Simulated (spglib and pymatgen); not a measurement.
PdS2 in Pbca

Space group Pbca (No. 61); a = 5.4830 Å, b = 5.5654 Å, c = 7.8802 Å, α = 90.00°, β = 90.00°, γ = 90.00°

| atom | site | symmetry | x | y | z |
|---|---|---|---|---|---|
| Pd | 4a | -1 | 0.0000 | 0.0000 | 0.0000 |
| S | 8c | 1 | 0.1048 | 0.1104 | 0.4217 |

All Pd atoms are moved by 0.15 Å along [100], the rest is kept.

Problem. What space group results, and how do the sites split?

Solution. Orthorhombic, point group mm2 (order 4, from 8), Pearson symbol oP12. Geometry alone; nothing is said of energy. Sites in one of the equivalent settings:

Space group Pca2₁ (No. 29); a = 7.880 Å, b = 5.565 Å, c = 5.483 Å, α = β = γ = 90.00°

```csv
atom,site,symmetry,x,y,z
Pd,4a,1,0.0000,0.2500,0.5274
S,4a,1,0.0783,0.1396,0.1048
S,4a,1,0.0783,0.6396,0.3952
```

The structure is the DFT-relaxed one (GGA, GGA+U or r2SCAN) of Materials Project entry mp-13682. Worked out with spglib and pymatgen to 0.01 Å.
